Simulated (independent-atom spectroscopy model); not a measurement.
# Angle-resolved photoemission from 1.4 nm MgF₂ on SiC

Model calculation of the angle-resolved photoelectron peak ratio of a uniform film on a substrate, with effective attenuation lengths from TPP-2M inelastic mean free paths (nominal band gaps) corrected for elastic scattering by the single-scattering albedo, Dirac-Hartree-Slater cross sections, magic-angle geometry in the dipole approximation. Angles are from the surface normal. Film MgF₂ (2.85 g/cm³) on SiC (3.21 g/cm³), photon energy 1253.6 eV, peaks F 1s (film) and C 1s (substrate).

Attenuation lengths: 1.64 nm for the film peak in the film, 2.58 nm for the substrate peak in the film and 1.93 nm in the substrate.

The ratio is R = R∞·[1 − exp(−d/(L_f cos θ))]/exp(−d/(L_s cos θ)), with L_f and L_s the first two lengths and R∞ = 4.193 the ratio of the bulk signals, which holds the third.

```csv
emission angle (°),film/substrate ratio
0,4.13
10,4.21
20,4.45
30,4.91
40,5.71
45,6.32
50,7.15
55,8.34
```
